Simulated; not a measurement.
WGe2N4:
```
CELL_PARAMETERS angstrom
      3.02239     0.00000     0.00000
     -1.51120     2.61747     0.00000
      0.00000     0.00000    41.00000
ATOMIC_POSITIONS crystal
  N  0.33333 0.66667 0.40954
  Ge 0.66667 0.33333 0.42453
  N  0.66667 0.33333 0.47031
  W  0.00000 0.00000 0.50000
  N  0.66667 0.33333 0.52969
  Ge 0.66667 0.33333 0.57547
  N  0.33333 0.66667 0.59046
```
Free-standing layer in the xy plane with vacuum along z and no interaction between images.

Relaxed with PBE.

### Question
Tabulate the total density of states from DFT-PBE with PAW potentials.

### Answer
States/eV per cell of 7 atoms, means over 0.25 eV bins, energy of the bin centre from the valence-band maximum.

| E (eV) | total |
|---|---|
| -7.85 | 0.59 |
| -7.60 | 1.91 |
| -7.35 | 3.11 |
| -7.10 | 2.00 |
| -6.85 | 1.24 |
| -6.60 | 2.77 |
| -6.35 | 2.74 |
| -6.10 | 2.84 |
| -5.85 | 7.51 |
| -5.60 | 4.51 |
| -5.35 | 2.93 |
| -5.10 | 4.01 |
| -4.85 | 4.73 |
| -4.60 | 3.10 |
| -4.35 | 2.98 |
| -4.10 | 2.32 |
| -3.85 | 3.06 |
| -3.60 | 5.50 |
| -3.35 | 7.01 |
| -3.10 | 5.33 |
| -2.85 | 3.51 |
| -2.60 | 2.17 |
| -2.35 | 4.56 |
| -2.10 | 1.96 |
| -1.85 | 0.00 |
| -1.60 | 0.00 |
| -1.35 | 2.86 |
| -1.10 | 2.62 |
| -0.85 | 1.09 |
| -0.60 | 0.54 |
| -0.35 | 0.34 |
| -0.10 | 0.55 |
| 0.15 | 0.00 |
| 0.40 | 0.00 |
| 0.65 | 0.00 |
| 0.90 | 0.00 |
| 1.15 | 0.00 |
| 1.40 | 0.23 |
| 1.65 | 0.52 |
| 1.90 | 1.22 |
| 2.15 | 1.66 |
| 2.40 | 4.05 |
| 2.65 | 3.11 |
| 2.90 | 5.38 |
| 3.15 | 4.27 |
| 3.40 | 5.04 |
| 3.65 | 3.03 |
| 3.90 | 4.72 |
| 4.15 | 2.93 |
| 4.40 | 2.79 |
| 4.65 | 3.15 |
| 4.90 | 4.35 |
| 5.15 | 4.90 |

Space group P-6m2 (MA2Z4 (prismatic core, outer Z over the empty site)-type). The layer was typed in or built on a layer type; whether it exists free-standing was not checked. The cell was relaxed with PBE under the symmetry of its start; whether a distortion lowers the energy is not shown. The run is not spin-polarised. Spin–orbit coupling is left out wherever it is not named.

Potentials: the later of the program's two PAW sets.
